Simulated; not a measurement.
Starting cell, HgS (zinc blende):

```
CELL_PARAMETERS angstrom
      0.00000     5.92834     5.92834
      2.96417     2.96417     5.92834
      2.96417     2.96417     0.00000
ATOMIC_POSITIONS crystal
  S  0.00000 0.75000 0.75000
  S  0.50000 0.75000 0.75000
  Hg 0.00000 0.00000 0.00000
  Hg 0.50000 0.00000 0.00000
```

The atoms are displaced by Q × the pattern below (from a DFPT mode at X = (0.5, 0.5, 0.0), largest move 1; Q in Å), at fixed cell. (q is in reciprocal vectors of the primitive cell; the cell shown is doubled to hold the pattern.)

| atom | x | y | z |
|---|---|---|---|
| S1 | 0.000 | 0.000 | 1.000 |
| S2 | 0.000 | 0.000 | -1.000 |

Atoms not listed stay in place.

The numbers are results of r2SCAN (plane waves to 500 eV, PAW, scalar-relativistic), not measurements. k mesh 10×10×10 (Γ-centred), Fermi-Dirac smearing 0.05 eV. E stands for the smeared free energy. With partly filled bands, energies and forces of such displacements shift with the k mesh and the smearing. At this level the bands of HgS touch or barely overlap. HgS was relaxed with its symmetry unable to fall. Spin-orbit coupling is left out, though Hg is heavy. ΔE is measured from the undisplaced structure. The last digit holds for this mesh only.

```csv
Q (Å),ΔE (meV/cell)
-0.1000,85.7
-0.0833,withheld
-0.0667,38.1
-0.0500,21.4
-0.0333,9.5
-0.0167,2.4
0.0000,0.0
0.0167,2.4
0.0333,9.5
0.0500,21.4
0.0667,38.1
0.0833,withheld
0.1000,85.7
```

Question: Fit an even polynomial form (powers 2, 4) to the given rows and predict ΔE at Q = 0.0833.

Answer: Least squares on the 11 given rows: ΔE = (8559)·Q² + (1064)·Q⁴, in meV/cell with Q in Å; root-mean-square residual 0.01 meV/cell. At 0.0833 the fit gives 59.4 meV/cell; the calculation gives 59.5 meV/cell, so the interpolation is off by -0.1 (-0.2 %). The quadratic term alone would give 59.4 meV/cell.

(A displaced cell: forces are minus the slopes of the energy, force constants its curvatures, and phonons follow from these.)
